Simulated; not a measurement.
TlI (Cmcm), relaxed with PBE (plane waves, PAW): a = 4.755 Å, b = 13.496 Å, c = 5.292 Å, α = β = γ = 90.00°.

- gap (eV) = 2.18
- ΔH_f (eV/atom) = -0.66
- electron conductivity mass (mₑ) = 0.30

Question: The same phase is relaxed and computed with r²SCAN+D4 in the same code. What are the cell and these values now?

Answer: a = 4.6347 Å, b = 12.9873 Å, c = 5.2335 Å, α = β = γ = 90.00°.

* **gap (eV)**: 2.49
* **ΔH_f (eV/atom)**: -0.75
* **electron conductivity mass (mₑ)**: 0.28

Standing as an ambient phase not checked: TlI, Cmcm (Tl on 4c, I on 4c). Weakly bound layers, chains or molecules computed without a dispersion correction, so cells and soft constants are ill determined: TlI, Cmcm (Tl on 4c, I on 4c) with PBE. All cells were relaxed under the symmetry of their starts (and spin orders); stability against distortions was not tested throughout. Scalar-relativistic: spin–orbit coupling is off unless named, which matters more the heavier the elements.

Potentials: the later of the program's two PAW sets.

The program is a plane-wave DFT code.

Formation energies count from the lowest solids of the elements computed at the same level, not from gases.
